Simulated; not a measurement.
Hf:
```xyz
1
Lattice="-1.7207 1.7207 1.7207 1.7207 -1.7207 1.7207 1.7207 1.7207 -1.7207" Properties=species:S:1:pos:R:3 pbc="T T T"
Hf     0.0000     0.0000     0.0000
```

Relaxed with LDA. Special points in fractions of this cell's reciprocal vectors: Γ (0.000, 0.000, 0.000); H (0.500, -0.500, 0.500); N (0.000, 0.000, 0.500); P (0.250, 0.250, 0.250).

List the band energies nearest the Fermi level at these points for the unnamed program at the LDA level (PAW).

In eV from the Fermi level; about four levels below and three above (degenerate sets whole), none deeper than 8.9 eV; points with the same levels are listed once.

| k | below | above |
|---|---|---|
| Γ | -7.29 | 1.50 1.50 1.50 |
| H | -3.00 -3.00 | 7.42 7.42 7.42 |
| N | -3.68 -0.73 | 1.59 4.44 5.53 |
| P | -0.63 -0.63 -0.63 | 5.72 5.72 6.47 |

Space group Im-3m (bcc (W type)). This is a known high-temperature phase of the composition, computed here at zero pressure and temperature. Symmetry was held in the LDA relaxation. At this level the phase is mechanically unstable. The run is not spin-polarised. Spin–orbit coupling is left out wherever it is not named.

Potentials: the earlier of the program's two PAW sets. The files were generated under PBE; for other functionals the program regenerates the frozen cores, and for LDA and PBEsol the local potential too.
